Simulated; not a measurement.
MgO:
```cif
data_Mg2O2
_chemical_formula_sum 'Mg2 O2'
_space_group_name_H-M_alt 'P63/mmc'
_space_group_IT_number 194
_space_group_name_Hall '-P 6c 2c'
_cell_length_a 3.49395
_cell_length_b 3.49395
_cell_length_c 4.19404
_cell_angle_alpha 90.000
_cell_angle_beta 90.000
_cell_angle_gamma 120.000
loop_
_atom_site_label
_atom_site_type_symbol
_atom_site_symmetry_multiplicity
_atom_site_Wyckoff_symbol
_atom_site_fract_x
_atom_site_fract_y
_atom_site_fract_z
_atom_site_occupancy
Mg1 Mg 2 c 0.33333 0.66667 0.25000 1
O1 O 2 d 0.66667 0.33333 0.25000 1
```

Relaxed at zero pressure with DFT-PBEsol with PAW potentials.

Question: The volume is raised by 9 % and shape and atoms relax at that volume. What pressure results, and how do the axes share the change?

Answer: -9.4 GPa; a 3.1 %, b 3.1 %, c 2.5 %; the energy rises by 31 meV/atom.

Question: The gap sampled on the k-mesh is 3.27 eV before. And after?

Answer: 2.87 eV.

Question: Give the new structure.

Answer: 
Space group P6₃/mmc (No. 194); a = b = 3.603 Å, c = 4.300 Å, α = β = 90.00°, γ = 120.00°

| atom | site | symmetry | x | y | z |
|---|---|---|---|---|---|
| Mg | 2c | -6m2 | 0.3333 | 0.6667 | 0.2500 |
| O | 2d | -6m2 | 0.6667 | 0.3333 | 0.2500 |

The phase is kept because symmetry fixes the atoms' fractional positions; stability against distortion was not tested at this volume, and no other phase was compared at this pressure.

Space group P6_3/mmc. The first step of the workflow began from a Materials Project structure, measured or hypothetical; the Crystallography Open Database copy checked does not list it. It is not the phase usual at ambient conditions (space group No. 225). Symmetry was held in the PBEsol relaxation; phonons on a q-mesh show no instability at the zero-pressure volume.

Potentials: the later of the program's two PAW sets.
